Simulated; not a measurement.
Here is the system:

Y₂CN₂O₂:
```cif
data_CN2O2Y2
_chemical_formula_sum 'Y2 C1 N2 O2'
_space_group_name_H-M_alt 'P 1'
_space_group_IT_number 1
_cell_length_a 3.70768
_cell_length_b 3.70768
_cell_length_c 8.18025
_cell_angle_alpha 90.000
_cell_angle_beta 90.000
_cell_angle_gamma 120.000
loop_
_space_group_symop_operation_xyz
  'x, y, z'
loop_
_atom_site_label
_atom_site_type_symbol
_atom_site_fract_x
_atom_site_fract_y
_atom_site_fract_z
_atom_site_occupancy
Y1 Y 0.33333 0.66667 0.67743 1
Y2 Y 0.66667 0.33333 0.32257 1
C1 C 0.00000 0.00000 0.00000 1
N1 N 0.00000 0.00000 0.14997 1
N2 N 0.00000 0.00000 0.85003 1
O1 O 0.33333 0.66667 0.39671 1
O2 O 0.66667 0.33333 0.60329 1
```

This is the r²SCAN-relaxed structure.

Question: All from the unnamed program at the r²SCAN level (PAW), unless another level is named. Predict the Bader charges.

Answer: Y +2.22, C +1.76, N -1.67, O -1.43 e.

Space group P-3m1. The first step of the workflow began from a Materials Project structure, measured or hypothetical; the Crystallography Open Database copy checked does not list it. Whether it is the stable phase at ambient conditions was not checked. The r²SCAN relaxation kept the symmetry of its start; whether a distortion lowers the energy is not shown. No spin polarisation was allowed.

Potentials: the later of the program's two PAW sets.
